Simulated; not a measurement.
## Relaxing ThB in the WC-type structure

The computed numbers are results of r²SCAN, scalar-relativistic (no spin polarisation) in a plane-wave PAW code at 500 eV, 10×10×10 k-mesh, Gaussian smearing of 0.05 eV; PAW files: the program's generated set soft_2.

This is a trial structure made by placing the elements on a prototype's sites, so it needn't be the stable form.

Starting cell:

```cif
data_structure
_symmetry_space_group_name_H-M 'P 1'
_symmetry_Int_Tables_number 1
_cell_length_a 3.8180
_cell_length_b 3.8180
_cell_length_c 3.7262
_cell_angle_alpha 90.000
_cell_angle_beta 90.000
_cell_angle_gamma 120.000
_cell_volume 47.04
loop_
_atom_site_label
_atom_site_type_symbol
_atom_site_fract_x
_atom_site_fract_y
_atom_site_fract_z
_atom_site_occupancy
Th1 Th 0.00000 0.00000 0.00000 1
B1 B 0.66667 0.33333 0.50000 1
```

The first steps of the search for zero pressure:

| run | level | k-mesh | kind | V (Å³/atom) | P (GPa) | gap on the mesh (eV) |
| --- | --- | --- | --- | --- | --- | --- |
| 1 | PBE, 420 eV | 6×6×6 | fixed cell | 23.52 | -10.7 | metal |

At which volume does r²SCAN reach zero pressure?

20.73 Å³/atom, about 11.9 % under the start.

The steps that followed:

| run | level | k-mesh | kind | V (Å³/atom) | P (GPa) | E − E(final) (meV/atom) | gap on the mesh (eV) |
| --- | --- | --- | --- | --- | --- | --- | --- |
| 2 | PBE, 420 eV | 6×6×6 | shape and atoms relaxed, volume fixed | 23.52 | -9.4 | – | metal |
| 3 | PBE, 420 eV | 6×6×6 | shape and atoms relaxed, volume fixed | 22.34 | -6.3 | – | metal |
| 4 | PBE, 420 eV | 6×6×6 | shape and atoms relaxed, volume fixed | 21.23 | -2.5 | – | metal |
| 5 | PBE, 420 eV | 6×6×6 | shape and atoms relaxed, volume fixed | 20.65 | 0.0 | – | metal |
| 6 | r²SCAN | 10×10×10 | shape and atoms relaxed, volume fixed | 20.65 | 0.4 | 0.1 | metal |
| 7 | r²SCAN | 10×10×10 | shape and atoms relaxed, volume fixed | 20.73 | 0.0 | 0.0 | metal |

The cell is relaxed to zero pressure at this level.

The final structure (symmetry read at 0.01 Å). Symmetry: P-6m2, No. 187, hexagonal system. The conventional cell has a = 3.861 Å, b = 3.861 Å, c = 3.211 Å, α = 90.00°, β = 90.00°, γ = 120.00°. Th (site symmetry -6m2) has 6 B at 2.75 Å as nearest neighbours. B (site symmetry -6m2) has 6 Th at 2.75 Å as nearest neighbours. (Neighbours are counted to 15 % beyond the shortest distance.)

- At the final geometry the gap, band path included, is zero (metallic).
- The equation of state gives B0 = 89 GPa and B0′ = 3.2.
- Against the elements' standard states, run alike and uncorrected, the formation energy is 0.28 eV/atom, so this structure is unstable against them at this level.
- The runs in the table took roughly 2.1 core-minutes.

**Why it comes out so.**

With 15 valence electrons in the calculation's cell and no magnetic order, the bands, two electrons each, can't all be full or empty: band theory demands a metal. (Only strong correlation, outside this picture, could make a Mott insulator of it.)

For elements this heavy, spin–orbit coupling would shift levels and gaps; it isn't included here. Spin polarisation wasn't tried.
